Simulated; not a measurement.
## Calculated coordination and 209Bi quadrupole coupling for Bi2S3

Cell: a COD entry whose atoms were relaxed with PBE, the cell held.

Space group Pnma (No. 62); a = 11.3450, b = 3.9940, c = 11.1930 Å.

```
site  Wyckoff  site symmetry       x       y       z
 Bi1       4c            .m.  0.4866  0.2500  0.3251
 Bi5       4c            .m.  0.3388  0.7500  0.0320
  S9       4c            .m.  0.2845  0.2500  0.1922
 S13       4c            .m.  0.5498  0.7500  0.1292
 S17       4c            .m.  0.3780  0.7500  0.4438
```

One atom of each set is listed.

The numbers come from a DFT calculation (PBE, plane waves and PAW, scalar-relativistic, 420 eV cutoff, Γ-centred 3×7×3 k-points, Fermi–Dirac smearing 0.02 eV).

Q(209Bi) = -516.0 mb.

Question: Order the Bi environments from the weakest to the strongest quadrupole coupling.
A. Bi1: 7 S at 2.70–3.38 Å
B. Bi5: 7 S at 2.63–3.32 Å

Answer: A (95.6 MHz, η = 0.99), B (244 MHz, η = 0.08).

Like point charges on the first shell alone (each adding as 1/d³) would give the same order.

Spin–orbit coupling is left out, which by the program's warning shifts gradients at and beside heavy atoms such as Bi by some per cent, and by up to a factor of two. Newer work puts Q(²⁰⁹Bi) near −420 mb, which would lower these couplings by about a fifth.

Timing: the run behind this (20 atoms in its input) took 4 min on 2 threads of Intel Xeon at 2.5 GHz (Skylake/Cascade Lake), with a peak memory of 1.5 GiB. The command was `dft run input.yaml --threads 2 --pin off --max-ram 5120MiB --backend cpu --events-out ev --progress --plain --runs-dir out`. The host was shared with other jobs. The program was a development build.
